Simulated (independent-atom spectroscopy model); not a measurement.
Simulated ion backscattering from a thin film (Rutherford cross sections with L'Ecuyer screening, mean atomic weights, no energy loss or resonances); ideal resolution, and atoms about as light as the ion give no peak. Conditions: 2 MeV ⁴He ions, scattering angle 165°.

Q: Which composition gives this spectrum?

```csv
energy (keV),relative intensity
1595,100.0
1777,44.9
```

In this model the signal per atom, relative to the largest, is 0.318 for the peak at 1595, 1.00 for the peak at 1777.

A. Cs₂Ga₅
B. CsGa₃
C. CsGa₇
D. Cs₂Ga₇

A: C. Assignments: 1595 Ga, 1777 Cs. Intensity over signal per atom gives Ga 100.0/0.318 ≈ 310, Cs 44.9/1.00 ≈ 45, in the ratio 7 : 1.
